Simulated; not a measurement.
BRh (CsCl type, Pm-3m) under volume change, PBEsol in a plane-wave PAW code, scaled uniformly.

| V (Å³/atom) | E − E(relaxed) (meV/atom) | P (GPa) |
|---|---|---|
| 8.763 | ? | ? |
| 9.052 | 39.2 | 23.05 |
| 9.341 | 9.2 | 10.55 |
| 9.630 | 0.0 | -0.01 |
| 9.919 | 8.3 | -8.94 |
| 10.208 | 31.4 | -16.48 |
| 10.497 | ? | ? |

Q: What belongs in the gaps?

A: 
- 10.497, E − E(relaxed) (meV/atom): 67.0
- 10.497, P (GPa): -22.80
- 8.763, E − E(relaxed) (meV/atom): 93.7
- 8.763, P (GPa): 37.82

Q: What does a third-order Birch–Murnaghan fit give for V₀, B₀ and B′?

A: V₀ = 9.63 Å³/atom, B₀ = 323 GPa, B′ = 4.6.

The cell is a constructed one: a structure type filled with these elements; neither database checked (COD, Materials Project) lists it. Whether it is the stable phase at ambient conditions was not checked. The PBEsol relaxation kept the symmetry of its start. At this level the phase is dynamically unstable (imaginary phonons). No spin polarisation was allowed. Spin–orbit coupling is left out wherever it is not named.

Potentials: the earlier of the program's two PAW sets. The files were generated under PBE; for other functionals the program regenerates the frozen cores, and for LDA and PBEsol the local potential too.
